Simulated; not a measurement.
In the unnamed program at the PBEsol level (PAW), Yb in the fcc (Cu type) structure (Fm-3m) relaxes to a = 5.069 Å. Yb has 12 nearest neighbours from 3.58 Å (cuboctahedral).

Electronic character: metallic (no gap). The magnetic state found is non-magnetic (starting moments vanished).

Its a lies well below the tabulated measurement of 5.49 Å, although the 4f shell stays nearly full (13.8 electrons), as in divalent Yb.

The PBEsol relaxation kept the symmetry of its start. The workflow began spin-polarised and lost its moments. The volume lies over 15 % below that of the usual cell of this phase. The 4f shell is in the valence. No Hubbard U is applied. Scalar-relativistic: spin–orbit coupling is off unless named, which matters more the heavier the elements.

Potentials: the later of the program's two PAW sets.
